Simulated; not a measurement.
The relaxed structure here is a generated cell of WS2: the first start was made by placing the elements on the sites of a structure type, and the end was not matched to a known phase here, so it may be hypothetical. Known forms of WS2 include space group No. 194.

The end point of a relaxation of WS$_{2}$. Space group I4/mcm (No. 140). The numbers are results of PBE (plane waves to 420 eV, PAW, scalar-relativistic), not measurements.

```cif
data_S4W2
_chemical_formula_sum 'S4 W2'
_space_group_name_H-M_alt 'P 1'
_space_group_IT_number 1
_cell_length_a 4.97299
_cell_length_b 4.97299
_cell_length_c 4.97299
_cell_angle_alpha 108.987
_cell_angle_beta 108.987
_cell_angle_gamma 110.445
loop_
_space_group_symop_operation_xyz
  'x, y, z'
loop_
_atom_site_label
_atom_site_type_symbol
_atom_site_fract_x
_atom_site_fract_y
_atom_site_fract_z
_atom_site_occupancy
S1 S 0.17258 0.67258 0.84517 1
S2 S 0.32742 0.17258 0.50000 1
S3 S 0.67258 0.82742 0.50000 1
S4 S 0.82742 0.32742 0.15483 1
W1 W 0.75000 0.75000 0.00000 1
W2 W 0.25000 0.25000 0.00000 1
```

For WS2, the volume per atom is 15.78 Å³ and the density is 8.70 g/cm³. The band gap is zero (metallic) and the density of states at the Fermi level comes out as about 0.86 states/eV/atom (0.05 eV Fermi–Dirac broadening, 12×12×12 k-mesh). The shortest distances comes out as S–W 2.57 Å; S–S 2.82 Å; W–W 2.84 Å and the k-mesh comes out as 12×12×12.

Band energies at high-symmetry points (eV from the Fermi level; labels of this space group; no spin-orbit coupling), from −5 eV up to 0.9 eV:

| point | energies |
|---|---|
| Γ | -4.86 -3.94 -2.51 -1.17 -0.94 -0.52 -0.40 -0.40 0.38 0.38 |
| X | -4.99 -4.38 -3.78 -2.95 -2.92 -2.78 -2.60 -1.12 -0.73 0.41 0.70 |
| M | -3.60 -2.61 -2.61 -2.37 -2.00 -0.73 -0.55 -0.55 0.19 |
| Z | -3.60 -2.61 -2.61 -2.37 -2.00 -0.73 -0.55 -0.55 0.19 |
| Z0 | -3.60 -2.61 -2.61 -2.37 -2.00 -0.73 -0.55 -0.55 0.19 |
| P | -4.99 -4.99 -4.97 -4.97 -3.95 -3.95 -2.25 -2.25 -0.56 -0.56 0.46 0.46 |
| N | -4.67 -4.67 -2.51 -2.51 -1.97 -1.97 -0.27 -0.27 0.74 0.74 |

No spin polarisation in the result. A magnetic state may lie lower.

The run could not lose the symmetry of its start: the end is stationary, and may be a saddle point rather than a minimum.
